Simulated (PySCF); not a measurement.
A molecule has these computed properties (its PBE-D3(BJ) geometry is not a minimum):

- highest occupied level (PBE/def2-TZVPD, PySCF; gas phase, geometry PBE-D3(BJ)/def2-TZVP) = -7.78 eV
- orbital gap (HF/def2-TZVPD, PySCF; gas phase, geometry PBE-D3(BJ)/def2-TZVP) = 10.28 eV
- orbital gap (PBE/def2-TZVPD, PySCF; gas phase, geometry PBE-D3(BJ)/def2-TZVP) = 0.97 eV
- highest occupied level (CAM-B3LYP/def2-TZVPD, PySCF; gas phase, geometry B3LYP-D3(BJ)/def2-TZVP) = -10.39 eV
- dipole moment (HF/def2-TZVPD, PySCF; gas phase, geometry PBE-D3(BJ)/def2-TZVP) = 0.00 D
- dipole moment (PBE/def2-TZVPD, PySCF; gas phase, geometry PBE-D3(BJ)/def2-TZVP) = 0.00 D
- mean static polarisability (HF/def2-TZVPD, PySCF; gas phase, geometry PBE-D3(BJ)/def2-TZVP) = 43.8 bohr³
- highest occupied level (HF/def2-TZVPD, PySCF; gas phase, geometry PBE-D3(BJ)/def2-TZVP) = -12.97 eV
- dipole moment (CAM-B3LYP/def2-TZVPD, PySCF; gas phase, geometry B3LYP-D3(BJ)/def2-TZVP) = 5.84 D

Identify it.
(A) FO2W+ (SMILES [O]=[W+](=[O])[F])
(B) HO3W+ (SMILES [O]=[W+](=[O])[OH])
(C) O3W (SMILES [O]=[W](=[O])=[O])
(D) ClO2W+ (SMILES [O]=[W+](=[O])[Cl])

C, O3W (SMILES [O]=[W](=[O])=[O]). Its PBE-D3(BJ) geometry is planar, so the dipole vanishes by symmetry; the B3LYP-D3(BJ) geometry is pyramidal and has a dipole of 5.84 D. The others differ: ClO2W+ (SMILES [O]=[W+](=[O])[Cl]) has orbital gap 2.49 eV (PBE/def2-TZVPD, PySCF; gas phase, geometry PBE0-D3(BJ)/def2-SVP) and highest occupied level -14.08 eV (PBE/def2-TZVPD, PySCF; gas phase, geometry PBE0-D3(BJ)/def2-SVP); HO3W+ (SMILES [O]=[W+](=[O])[OH]) has orbital gap 2.50 eV (PBE/def2-TZVPD, PySCF; gas phase, geometry PBE0-D3(BJ)/def2-SVP) and highest occupied level -13.76 eV (PBE/def2-TZVPD, PySCF; gas phase, geometry PBE0-D3(BJ)/def2-SVP); FO2W+ (SMILES [O]=[W+](=[O])[F]) has orbital gap 2.43 eV (PBE/def2-TZVPD, PySCF; gas phase, geometry r2SCAN-D4/def2-TZVP) and highest occupied level -14.56 eV (PBE/def2-TZVPD, PySCF; gas phase, geometry r2SCAN-D4/def2-TZVP).
